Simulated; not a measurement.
A starting guess for TiC:

```
CELL_PARAMETERS angstrom
      4.11980     0.00000     0.00000
      0.00000     4.11980     0.00000
      0.00000     0.00000     4.11980
ATOMIC_POSITIONS crystal
  Ti 0.00000 0.50000 0.50000
  Ti 0.50000 0.00000 0.50000
  Ti 0.50000 0.50000 0.00000
  C  0.50000 0.00000 0.00000
  C  0.00000 0.50000 0.00000
  C  0.00000 0.00000 0.50000
```

What pressure does PBEsol (plane waves, PAW) find here?

13.8 GPa.

Cell and atoms are relaxed under the start's symmetry. What changes?

The volume grows by 6.9 % and the energy changes by -33 meV/atom; space group Pm-3m. Structure at the end of this first relaxation, on a coarse k-mesh:
```
CELL_PARAMETERS angstrom
      4.21282     0.00000     0.00000
      0.00000     4.21282     0.00000
      0.00000     0.00000     4.21282
ATOMIC_POSITIONS crystal
  Ti 0.00000 0.50000 0.50000
  Ti 0.50000 0.00000 0.50000
  Ti 0.50000 0.50000 0.00000
  C  0.50000 0.00000 0.00000
  C  0.00000 0.50000 0.00000
  C  0.00000 0.00000 0.50000
```

The start of the workflow was typed in or built on a structure type; neither database checked (COD, Materials Project) lists it. It is not the phase usual at ambient conditions (space group No. 225). The PBEsol relaxation kept the symmetry of its start; whether a distortion lowers the energy is not shown. The run is not spin-polarised. Its formation energy is positive at this level, so the cell may be metastable or incomplete.

Potentials: the earlier of the program's two PAW sets. The files were generated under PBE; for other functionals the program regenerates the frozen cores, and for LDA and PBEsol the local potential too.
